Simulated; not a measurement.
Input file for the program:

Input:
```yaml
crystal:
  lattice:
    - [0.0, 5.6029107051, 5.6029107051]
    - [5.6029107051, 0.0, 5.6029107051]
    - [5.6029107051, 5.6029107051, 0.0]
  atoms:
    - { symbol: Mg, position: [0.7049412635, 0.7049412635, 0.2950587365] }
    - { symbol: Mg, position: [0.2950587365, 0.2950587365, 0.7049412635] }
    - { symbol: Mg, position: [0.2950587365, 0.7049412635, 0.7049412635] }
    - { symbol: Mg, position: [0.7049412635, 0.2950587365, 0.2950587365] }
    - { symbol: Mg, position: [0.7049412635, 0.2950587365, 0.7049412635] }
    - { symbol: Mg, position: [0.2950587365, 0.7049412635, 0.2950587365] }
    - { symbol: Si, position: [0.0, 0.0, 0.5] }
    - { symbol: Si, position: [0.5, 0.5, 0.0] }
    - { symbol: Si, position: [0.5, 0.0, 0.0] }
    - { symbol: Si, position: [0.0, 0.5, 0.5] }
    - { symbol: Si, position: [0.0, 0.5, 0.0] }
    - { symbol: Si, position: [0.5, 0.0, 0.5] }
    - { symbol: Si, position: [0.0, 0.0, 0.0] }
    - { symbol: Ni, position: [0.6685544287, 0.994336714, 0.6685544287] }
    - { symbol: Ni, position: [0.3314455713, 0.005663286, 0.3314455713] }
    - { symbol: Ni, position: [0.3314455713, 0.3314455713, 0.3314455713] }
    - { symbol: Ni, position: [0.6685544287, 0.6685544287, 0.6685544287] }
    - { symbol: Ni, position: [0.994336714, 0.6685544287, 0.6685544287] }
    - { symbol: Ni, position: [0.005663286, 0.3314455713, 0.3314455713] }
    - { symbol: Ni, position: [0.3314455713, 0.3314455713, 0.005663286] }
    - { symbol: Ni, position: [0.6685544287, 0.6685544287, 0.994336714] }
    - { symbol: Ni, position: [0.8819832418, 0.3540502746, 0.8819832418] }
    - { symbol: Ni, position: [0.1180167582, 0.6459497254, 0.1180167582] }
    - { symbol: Ni, position: [0.1180167582, 0.1180167582, 0.1180167582] }
    - { symbol: Ni, position: [0.8819832418, 0.8819832418, 0.8819832418] }
    - { symbol: Ni, position: [0.3540502746, 0.8819832418, 0.8819832418] }
    - { symbol: Ni, position: [0.6459497254, 0.1180167582, 0.1180167582] }
    - { symbol: Ni, position: [0.1180167582, 0.1180167582, 0.6459497254] }
    - { symbol: Ni, position: [0.8819832418, 0.8819832418, 0.3540502746] }
kpoints:
  mp_grid: { grid: [7, 7, 7] }
hamiltonian:
  xc: r2scan
  pseudopotentials: { kind: paw }
scf:
  occupations: { method: gaussian, width: 0.05 }
relax:
  f_tol: 0.01
  max_steps: 60
  cell: { stress_tol: 0.015 }
output: { eigenvalues: true }
```

Output (shortened):

```
Pseudopotential: Mg, paw, valence charge 10
Pseudopotential: Si, paw, valence charge 4
Pseudopotential: Ni, paw, valence charge 18
Functional definition: r2SCAN
Crystal: 29 atoms, lattice volume = 351.780 Å³
Basis set: ecut = 500 eV, 8873 PW (Γ), exchange–correlation on 240×240×240 points (64 copies of the dense FFT grid, shifted against one another)
Bands: 226, of which v1, the nominal top of the filled ones, is band 188 counted from 1 (187 counted from 0)
Symmetry: 48 space group operations
Space group: Fm-3m (ITA 225), of the structure as read, at distance tolerance 7.1e-5 Å
k-points: 20 of 343
SCF iter   1: F=—  HF=-109571.197478 eV  |F-HF|=—  |Δ(HF+E_count)|=         —  Δρ=2.61e-2  dr2=2.01e0  dr2_τ=8.38e-1  ethr=1.77e-3  ⟨swp⟩=5.9  Hψ=16821  notcnv=0  defer=4
preconditioner: auto → Kerker (q_TF=auto, 2.759 Å⁻¹)
SCF iter   2: F=—  HF=-109572.154174 eV  |F-HF|=—  |Δ(HF+E_count)|=   9.57e-1  Δρ=1.61e-2  dr2=4.55e-1  dr2_τ=1.11e-2  ethr=5.35e-4  ⟨swp⟩=3.0  Hψ=8682  notcnv=0  defer=579
SCF iter   3: F=—  HF=-109572.068865 eV  |F-HF|=—  |Δ(HF+E_count)|=   8.53e-2  Δρ=1.01e-2  dr2=3.28e-1  dr2_τ=8.30e-4  ethr=1.21e-4  ⟨swp⟩=3.0  Hψ=8002  notcnv=0  defer=579
SCF iter   4: F=—  HF=-109572.059838 eV  |F-HF|=—  |Δ(HF+E_count)|=   9.03e-3  Δρ=1.01e-2  dr2=3.26e-1  dr2_τ=1.07e-3  ethr=8.72e-5  ⟨swp⟩=2.0  Hψ=5554  notcnv=0  defer=579
SCF iter   5: F=—  HF=-109572.033044 eV  |F-HF|=—  |Δ(HF+E_count)|=   2.68e-2  Δρ=2.25e-3  dr2=1.67e-2  dr2_τ=1.26e-4  ethr=8.68e-5  ⟨swp⟩=2.0  Hψ=5410  notcnv=0  defer=576
SCF iter   6: F=—  HF=-109572.035641 eV  |F-HF|=—  |Δ(HF+E_count)|=   2.60e-3  Δρ=9.79e-4  dr2=5.64e-3  dr2_τ=3.00e-5  ethr=4.44e-6  ⟨swp⟩=2.0  Hψ=5989  notcnv=0  defer=576
SCF iter   7: F=—  HF=-109572.035475 eV  |F-HF|=—  |Δ(HF+E_count)|=   1.65e-4  Δρ=1.17e-3  dr2=3.67e-3  dr2_τ=8.10e-6  ethr=1.50e-6  ⟨swp⟩=2.2  Hψ=5653  notcnv=0  defer=576
SCF iter   8: F=—  HF=-109572.035399 eV  |F-HF|=—  |Δ(HF+E_count)|=   7.62e-5  Δρ=4.27e-4  dr2=4.39e-4  dr2_τ=9.70e-7  ethr=9.75e-7  ⟨swp⟩=2.0  Hψ=5155  notcnv=0  defer=576
SCF iter  12: F=-109572.035715 eV  HF=-109572.035715 eV  |F-HF|=2.37e-8  |Δ(HF+E_count)|=   2.86e-8  Δρ=3.10e-6  dr2=4.49e-8  dr2_τ=1.72e-10  ethr=2.66e-11  ⟨swp⟩=10.1  Hψ=23361  notcnv=0
SCF 1 converged in 12 iterations: F = -109572.035715 eV  dr2 = 4.49e-8
relax step   1: F+E_penalty+E_count = -109572.03571489 eV  Δ(F+E_penalty+E_count) = +0.000e0 eV  max|allowed force component| = 7.728e-3 eV/Å  Δτ_max = 0.0000 Å  P = -0.010 GPa  Ω = 351.780 Å³  (12 SCF iters, dr2 threshold 1.00e-7 eV, accepted)
Crystal: 29 atoms, lattice volume = 351.780 Å³
iter 1 solved again at ethr=4.31e-8 eV; its pass at ethr=3.10e-3 eV (dr2=1.62e-4 eV) is discarded
SCF iter   1: F=—  HF=-109572.035344 eV  |F-HF|=—  |Δ(HF+E_count)|=         —  Δρ=2.83e-6  dr2=4.04e-8  dr2_τ=2.06e-10  ethr=4.31e-8  ⟨swp⟩=4.0  Hψ=32699  notcnv=0
preconditioner: auto → Kerker (q_TF=auto, 2.759 Å⁻¹)
SCF iter   2: F=—  HF=-109572.035715 eV  |F-HF|=—  |Δ(HF+E_count)|=   3.71e-4  Δρ=4.85e-6  dr2=6.88e-8  dr2_τ=2.77e-10  ethr=1.08e-11  ⟨swp⟩=3.0  Hψ=10911  notcnv=0
SCF iter   3: F=—  HF=-109572.035715 eV  |F-HF|=—  |Δ(HF+E_count)|=   1.91e-9  Δρ=3.28e-6  dr2=4.14e-8  dr2_τ=1.12e-10  ethr=1.08e-11  ⟨swp⟩=2.0  Hψ=5967  notcnv=0
SCF iter   4: F=—  HF=-109572.035715 eV  |F-HF|=—  |Δ(HF+E_count)|=   1.14e-9  Δρ=1.63e-6  dr2=7.22e-9  dr2_τ=6.52e-11  ethr=1.08e-11  ⟨swp⟩=1.8  Hψ=4592  notcnv=0
SCF iter   5: F=—  HF=-109572.035715 eV  |F-HF|=—  |Δ(HF+E_count)|=  7.28e-11  Δρ=4.51e-7  dr2=1.37e-9  dr2_τ=1.88e-11  ethr=1.92e-12  ⟨swp⟩=2.0  Hψ=5965  notcnv=0
SCF iter   6: F=—  HF=-109572.035715 eV  |F-HF|=—  |Δ(HF+E_count)|=  7.28e-10  Δρ=2.50e-7  dr2=3.58e-10  dr2_τ=4.55e-12  ethr=1.00e-12  ⟨swp⟩=2.0  Hψ=6156  notcnv=0
SCF iter   7: F=—  HF=-109572.035715 eV  |F-HF|=—  |Δ(HF+E_count)|=  2.33e-10  Δρ=1.51e-7  dr2=1.15e-10  dr2_τ=1.74e-13  ethr=1.00e-12  ⟨swp⟩=2.0  Hψ=5681  notcnv=0
SCF iter   8: F=—  HF=-109572.035715 eV  |F-HF|=—  |Δ(HF+E_count)|=  2.91e-11  Δρ=2.11e-7  dr2=1.42e-10  dr2_τ=6.39e-13  ethr=1.00e-12  ⟨swp⟩=1.1  Hψ=4523  notcnv=0
SCF iter  10: F=-109572.035715 eV  HF=-109572.035715 eV  |F-HF|=2.91e-11  |Δ(HF+E_count)|=  2.91e-11  Δρ=5.84e-8  dr2=1.12e-11  dr2_τ=3.21e-14  ethr=1.00e-12  ⟨swp⟩=5.0  Hψ=19507  notcnv=0
SCF 2 converged in 10 iterations: F = -109572.035715 eV  dr2 = 1.12e-11
relax step   2: F+E_penalty+E_count = -109572.03571492 eV  Δ(F+E_penalty+E_count) = -3.008e-8 eV  max|allowed force component| = 7.793e-3 eV/Å  Δτ_max = 0.0000 Å  P = -0.010 GPa  Ω = 351.780 Å³  stress off target by 1.03e-2 GPa  SCF on the basis re-selected …
basis re-selected at this cell: Δ(F+E_penalty+E_count) = -3.008e-8 eV, ΔP = +0.000 GPa vs the last step
the relaxation is at rest under the 48 symmetry operations that the run kept from its start: a minimum is not shown …
SCF converged after 10 iterations
Free energy (F): -109572.035715 eV
Harris-Foulkes:  -109572.035715 eV  (|F-HF|=2.91e-11)
Internal energy: -109572.015843 eV  (E = F + TS)
E sigma→0 (E₀):  -109572.025779 eV
Entropy (-TS):   -0.019872 eV (-0.685 meV/atom)
Fermi energy:    14.329813 eV
--- Per-component energies (eV) ---
  E_band       = -7485.139155
  E_kinetic    = 5331.786668
  E_local      = -78852.378451  (includes V_loc(G=0)·N_el)
  E_nonlocal   = 11006.579882
  E_hartree    = 33332.503519
  E_xc         = -1810.198807
  E_vxc        = -2502.694126  (∫ρ·V_xc dr)
  E_paw        = -31752.972775  (= ΣΔE_a)
  E_vpaw       = -9308.273453  (= ΣTr[D̂ρ^β])
  E_aug_tail   = 0.003740  (compensation charges beyond the density's cutoff)
  E_vtau       = 174.829875  (kinetic-family band-sum trace: ∫τ·v_τ [+ j·A + Jᵃ·Aᵃ] dr)
  E_ewald      = -46821.846241
  E_core_change = -5.493377  (= ΣΔE_core)
  E_smearing   = -0.019872  (= −TS)
  E_closure    = 0.000000  (closes the sum)
  Σ components = -109572.035715   (vs F -109572.035715, Δ=0.00e0)
  [band-id]    e_kinetic+e_local+e_nonlocal+2·e_hartree+e_vxc+e_vpaw+e_augmentation_tail+e_vtau = -7485.138828   (vs E_band -7485.139155, Δ=3.27e-4)
--- Forces (eV/Å), atoms counted from 1 ---
  atom   1  Mg     0.00000000     0.00000000     0.00779283
  atom   2  Mg     0.00000000     0.00000000    -0.00779283
  atom   3  Mg     0.00779283     0.00000000     0.00000000
  atom   4  Mg    -0.00779283     0.00000000     0.00000000
  atom   5  Mg     0.00000000     0.00779283     0.00000000
  atom   6  Mg     0.00000000    -0.00779283     0.00000000
  atom   7  Si     0.00000000     0.00000000     0.00000000
  atom   8  Si     0.00000000     0.00000000     0.00000000
  atom   9  Si     0.00000000     0.00000000     0.00000000
  atom  10  Si     0.00000000     0.00000000     0.00000000
  atom  11  Si     0.00000000     0.00000000     0.00000000
  atom  12  Si     0.00000000     0.00000000     0.00000000
  atom  13  Si     0.00000000     0.00000000     0.00000000
  atom  14  Ni    -0.00103230     0.00103230    -0.00103230
  atom  15  Ni     0.00103230    -0.00103230     0.00103230
  atom  16  Ni    -0.00103230    -0.00103230    -0.00103230
  atom  17  Ni     0.00103230     0.00103230     0.00103230
  atom  18  Ni     0.00103230    -0.00103230    -0.00103230
  atom  19  Ni    -0.00103230     0.00103230     0.00103230
  atom  20  Ni     0.00103230     0.00103230    -0.00103230
  atom  21  Ni    -0.00103230    -0.00103230     0.00103230
  atom  22  Ni     0.00517147    -0.00517147     0.00517147
  atom  23  Ni    -0.00517147     0.00517147    -0.00517147
  atom  24  Ni     0.00517147     0.00517147     0.00517147
  atom  25  Ni    -0.00517147    -0.00517147    -0.00517147
  atom  26  Ni    -0.00517147     0.00517147     0.00517147
  atom  27  Ni     0.00517147    -0.00517147    -0.00517147
  atom  28  Ni    -0.00517147    -0.00517147     0.00517147
  atom  29  Ni     0.00517147     0.00517147    -0.00517147
  max |Σ_I F_I| component: 1.56e-17 eV/Å
--- Stress (GPa, compression-positive) ---
       -0.010301       0.000000       0.000000
        0.000000      -0.010301       0.000000
        0.000000       0.000000      -0.010301
  P = ⅓ Tr σ = -0.0103 GPa (-0.103 kbar)
--- Band table (eV; the first three rows and the last of 20) ---
  k-point 0: bands = ["-92.5503", "-92.5465", "-92.5465", "-92.5465", "-92.5439", "-92.5439", "-92.5439", "-92.5427", "-92.5054", "-92.5050", "-92.4995", "-92.4995", "-92.4995", "-92.4994", "-92.4994", "-92.4994", "-63.9153", "-63.9145", "-63.9145", …
  k-point 1: bands = ["-92.5502", "-92.5466", "-92.5465", "-92.5465", "-92.5442", "-92.5439", "-92.5439", "-92.5424", "-92.5054", "-92.5050", "-92.4995", "-92.4995", "-92.4995", "-92.4994", "-92.4994", "-92.4994", "-63.9153", "-63.9145", "-63.9145", …
  k-point 2: bands = ["-92.5498", "-92.5470", "-92.5465", "-92.5465", "-92.5446", "-92.5439", "-92.5439", "-92.5419", "-92.5053", "-92.5051", "-92.4995", "-92.4994", "-92.4994", "-92.4994", "-92.4994", "-92.4994", "-63.9153", "-63.9145", "-63.9145", …
  k-point 19: bands = ["-92.5491", "-92.5473", "-92.5471", "-92.5465", "-92.5445", "-92.5443", "-92.5439", "-92.5413", "-92.5052", "-92.5052", "-92.4994", "-92.4994", "-92.4994", "-92.4994", "-92.4994", "-92.4994", "-63.9153", "-63.9145", "-63.9145", …
--- Relaxed structure (1 steps of the walk, 1 accepted, 1 SCFs on fresh bases) ---
  F+E_penalty+E_count = -109572.03571492 eV   max|allowed force component| = 7.793e-3 eV/Å   (the final SCF, on the basis selected at the relaxed cell)
  cell:  # Å, volume = 351.7800 Å³
    - [0.0, 5.6029107051, 5.6029107051]
    - [5.6029107051, 0.0, 5.6029107051]
    - [5.6029107051, 5.6029107051, 0.0]
  atoms:
    - { symbol: Mg, position: [0.7049412635, 0.7049412635, 0.2950587364999999] }
    - { symbol: Mg, position: [0.2950587364999999, 0.2950587364999999, 0.7049412635] }
    - { symbol: Mg, position: [0.2950587364999999, 0.7049412635, 0.7049412634999999] }
    - { symbol: Mg, position: [0.7049412635, 0.2950587364999999, 0.2950587365] }
    - { symbol: Mg, position: [0.7049412635, 0.2950587364999999, 0.7049412634999999] }
    - { symbol: Mg, position: [0.2950587364999999, 0.7049412635, 0.2950587365] }
    - { symbol: Si, position: [0.0, 0.0, 0.49999999999999994] }
    - { symbol: Si, position: [0.49999999999999994, 0.49999999999999994, 0.0] }
    - { symbol: Si, position: [0.49999999999999994, 0.0, 0.0] }
    - { symbol: Si, position: [0.0, 0.49999999999999994, 0.4999999999999999] }
    - { symbol: Si, position: [0.0, 0.49999999999999994, 0.0] }
    - { symbol: Si, position: [0.49999999999999994, 0.0, 0.4999999999999999] }
    - { symbol: Si, position: [0.0, 0.0, 0.0] }
    - { symbol: Ni, position: [0.6685544286749999, 0.994336713975, 0.668554428675] }
    - { symbol: Ni, position: [0.3314455713249999, 0.005663286024999992, 0.33144557132499997] }
    - { symbol: Ni, position: [0.3314455713249999, 0.3314455713249999, 0.3314455713249999] }
    - { symbol: Ni, position: [0.6685544286749999, 0.6685544286749999, 0.6685544286749999] }
    - { symbol: Ni, position: [0.994336713975, 0.6685544286749999, 0.668554428675] }
    - { symbol: Ni, position: [0.005663286024999992, 0.3314455713249999, 0.33144557132499997] }
    - { symbol: Ni, position: [0.3314455713249999, 0.3314455713249999, 0.005663286024999992] }
    - { symbol: Ni, position: [0.6685544286749999, 0.6685544286749999, 0.994336713975] }
    - { symbol: Ni, position: [0.8819832418, 0.35405027460000005, 0.8819832418] }
    - { symbol: Ni, position: [0.11801675820000002, 0.6459497253999998, 0.11801675820000002] }
    - { symbol: Ni, position: [0.1180167582, 0.1180167582, 0.1180167582] }
    - { symbol: Ni, position: [0.8819832418, 0.8819832418, 0.8819832418] }
    - { symbol: Ni, position: [0.35405027460000005, 0.8819832418, 0.8819832418] }
    - { symbol: Ni, position: [0.6459497253999998, 0.11801675820000002, 0.11801675820000002] }
    - { symbol: Ni, position: [0.1180167582, 0.1180167582, 0.6459497253999998] }
    - { symbol: Ni, position: [0.8819832418, 0.8819832418, 0.35405027460000005] }
```

Cost: about 7 core-minutes (a rough figure) on shared cores.

The first step of the workflow began from a Materials Project structure, measured or hypothetical; the Crystallography Open Database copy checked does not list it. Whether it is the stable phase at ambient conditions was not checked. Symmetry was held in the r²SCAN relaxation; its stability against distortions is not shown here. No spin polarisation was allowed.

Potentials: the later of the program's two PAW sets.

The program is a plane-wave DFT code.
